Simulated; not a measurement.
Question: Each is relaxed and computed with PBEsol (plane waves, PAW). Which is the only metal?
(A) BiIrS, P2_13 (Bi on 4a, Ir on 4a, S on 4a)
(B) Na4IrO4, I4/m (Na on 8h, Ir on 2a, O on 8h)
(C) YB2Ir3, P6/mmm (B on 2c, Y on 1a, Ir on 3g)
(D) BAs, P6_222 (B on 3d, As on 3c)

Answer: C, YB2Ir3, P6/mmm (B on 2c, Y on 1a, Ir on 3g). YB2Ir3: metal; BAs: gap 0.31 eV (indirect); BiIrS: gap 0.68 eV (indirect); Na4IrO4: gap 0.39 eV. Spin orders computed, not proven ground states: Na4IrO4, I4/m (Na on 8h, Ir on 2a, O on 8h) antiferromagnetic. Constructed cells (a structure type filled with these elements, in neither database checked): BAs, P6_222 (B on 3d, As on 3c). Not the usual ambient phase: BAs, P6_222 (B on 3d, As on 3c). Standing as an ambient phase not checked: YB2Ir3, P6/mmm (B on 2c, Y on 1a, Ir on 3g); BiIrS, P2_13 (Bi on 4a, Ir on 4a, S on 4a); Na4IrO4, I4/m (Na on 8h, Ir on 2a, O on 8h). All cells were relaxed under the symmetry of their starts (and spin orders); stability against distortions was not tested throughout. Rows with no word on spin ran without spin polarisation. Spin–orbit coupling is left out wherever it is not named.

Potentials: the later of the program's two PAW sets.
